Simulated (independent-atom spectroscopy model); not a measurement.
Calculated thin-foil intensities (RBEB ionisation, xraylib yields and rates) for an ideal detector. Only a fixed set of main lines is modelled (Kα, Kβ; from Sc Lℓ, Lη, Lα, Lβ1-4,6,15, Lγ1-3; from Gd Mα and Mβ, which are rough), and Siegbahn partners within 80 eV are merged at their weighted mean. Lines under 0.5 % are left out. Conditions: 200 keV beam, spectrum up to 10 keV.

Question: Which composition gives this spectrum?

```
energy (keV)  relative intensity
       0.348                 4.9
       0.353                 2.4
       0.396                 5.4
       0.400                 2.7
       0.468                 1.5
       0.811                 6.2
       0.831                 1.5
       0.929               100.0
       0.949                25.7
       1.022                 5.1
       1.740                86.3
       1.836                 2.4
       4.089                51.3
       4.460                 6.6
       8.041                95.5
       8.905                12.8
```

In this model the signal per atom, relative to the largest, is 1.00 for the peak at 4.089, 0.974 for the peak at 0.929, 0.841 for the peak at 1.740.

A. ScSiCu
B. ScSi₂Cu₂
C. Sc₃Si₄Cu₄
D. Sc₂Si₂Cu₃

Answer: B. Assignments: 0.348 Sc Lℓ, 0.353 Sc Lη, 0.396 Sc Lα1,2, 0.400 Sc Lβ1, 0.468 Sc Lβ3,4, 0.811 Cu Lℓ, 0.831 Cu Lη, 0.929 Cu Lα1,2, 0.949 Cu Lβ1, 1.022 Cu Lβ3,4, 1.740 Si Kα1,2, 1.836 Si Kβ1,3, 4.089 Sc Kα1,2, 4.460 Sc Kβ1,3, 8.041 Cu Kα1,2, 8.905 Cu Kβ1,3. Intensity over signal per atom gives Sc 51.3/1.00 ≈ 51, Cu 100.0/0.974 ≈ 100, Si 86.3/0.841 ≈ 100, in the ratio 1 : 2 : 2.
